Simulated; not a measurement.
Consider the following.

ZnSnP2 (chalcopyrite)

Space group I-42d (No. 122); a = 5.622 Å, b = 5.622 Å, c = 11.281 Å, α = 90.00°, β = 90.00°, γ = 90.00°

```json
[
 {"atom": "Zn", "site": "4a", "symmetry": "-4..", "x": "0.0000", "y": "0.0000", "z": "0.0000"},
 {"atom": "Sn", "site": "4b", "symmetry": "-4..", "x": "0.0000", "y": "0.0000", "z": "0.5000"},
 {"atom": "P", "site": "8d", "symmetry": ".2.", "x": "0.2500", "y": "0.2745", "z": "0.3750"}
]
```
(The calculation used a cell of 8 atoms; values per cell refer to that cell.)

E(V) scan at fixed shape, V₀ the volume above. The atoms relax within the cell's symmetry.

These are PBEsol (plane waves to 420 eV, PAW, scalar-relativistic) values and carry that method's errors. k mesh 8×8×8 (Γ-centred), Fermi-Dirac smearing 0.05 eV. E stands for the smeared free energy. Compression counts positive. With the shape held, the modulus is that of even scaling; a crystal free to change shape is softer. Relaxed ZnSnP2 has the space group of a phase filed in the COD or a table of measured cells, and wasn't matched to it further. ZnSnP2 was relaxed with its symmetry unable to fall. ΔE is measured from the relaxed starting cell.

The scan covers V/V₀ from 0.940 to 1.060 in 13 points.

### Question
What is the fitted pressure derivative B₀′?

### Answer
4.6.

### Question
What bulk modulus at fixed cell shape B₀ follows from a third-order Birch-Murnaghan fit?

### Answer
73.0 GPa.

(Under strain, the slope of the energy per volume gives the stress and its curvature an elastic modulus.)
